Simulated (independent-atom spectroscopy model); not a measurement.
# Angle-resolved photoemission from 3.2 nm VO₂ on SiC

Simulated: angle-resolved photoelectron peak ratio of a uniform film on a substrate, with effective attenuation lengths from TPP-2M inelastic mean free paths (nominal band gaps) corrected for elastic scattering by the single-scattering albedo, Dirac-Hartree-Slater cross sections, magic-angle geometry in the dipole approximation. Angles are from the surface normal. Film VO₂ (4.47 g/cm³) on SiC (3.21 g/cm³), photon energy 1253.6 eV, peaks V 2p3/2 (film) and C 1s (substrate).

Attenuation lengths: 1.36 nm for the film peak in the film, 1.71 nm for the substrate peak in the film and 1.93 nm in the substrate.

The ratio is R = R∞·[1 − exp(−d/(L_f cos θ))]/exp(−d/(L_s cos θ)), with L_f and L_s the first two lengths and R∞ = 2.951 the ratio of the bulk signals, which holds the third.

| emission angle (°) | film/substrate ratio |
| --- | --- |
| 0 | 17.3 |
| 10 | 17.9 |
| 20 | 19.9 |
| 30 | 23.9 |
| 40 | 32.4 |
| 45 | 40.1 |
| 50 | 52.9 |
| 55 | 75.8 |
